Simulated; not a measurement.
ZrW2:
```xyz
6
Lattice="0.0000 3.8151 3.8151 3.8151 0.0000 3.8151 3.8151 3.8151 0.0000" Properties=species:S:1:pos:R:3 pbc="T T T"
Zr     1.9075     1.9075     1.9075
Zr     0.0000     0.0000     0.0000
W      2.8613     4.7688     2.8613
W      4.7688     4.7688     4.7688
W      4.7688     2.8613     2.8613
W      2.8613     2.8613     4.7688
```

Relaxed with r²SCAN. Special points in fractions of this cell's reciprocal vectors: Γ (0.000, 0.000, 0.000); X (0.500, 0.000, 0.500); U (0.625, 0.250, 0.625); K (0.375, 0.375, 0.750); L (0.500, 0.500, 0.500); W (0.500, 0.250, 0.750).

List the band energies nearest the Fermi level at these points for r²SCAN (plane waves, PAW).

In eV from the Fermi level; about four levels below and three above (degenerate sets whole), none deeper than 8.9 eV; points with the same levels are listed once.

```
k                                below                above
-  -----------------------------------  -------------------
Γ              -2.48 -2.48 -0.68 -0.68       0.06 0.06 0.06
X  -1.30 -1.30 -1.30 -1.30 -0.36 -0.36  1.82 1.82 2.46 2.46
U              -1.29 -0.81 -0.70 -0.20       0.33 1.15 1.23
L        -1.33 -1.33 -1.16 -0.92 -0.92  1.51 1.51 1.82 1.82
W              -0.79 -0.79 -0.17 -0.17  1.12 1.12 2.84 2.84
```

Space group Fd-3m (cubic Laves (MgCu2 type)). The first step of the workflow began from a Materials Project structure, measured or hypothetical; the Crystallography Open Database files this formula in space group No. 227, but the cells were not matched. Whether it is the stable phase at ambient conditions was not checked. The r²SCAN relaxation kept the symmetry of its start; its stability against distortions is not shown here. The run is not spin-polarised. Scalar-relativistic: spin–orbit coupling is off unless named, which matters more the heavier the elements.

Potentials: the later of the program's two PAW sets.
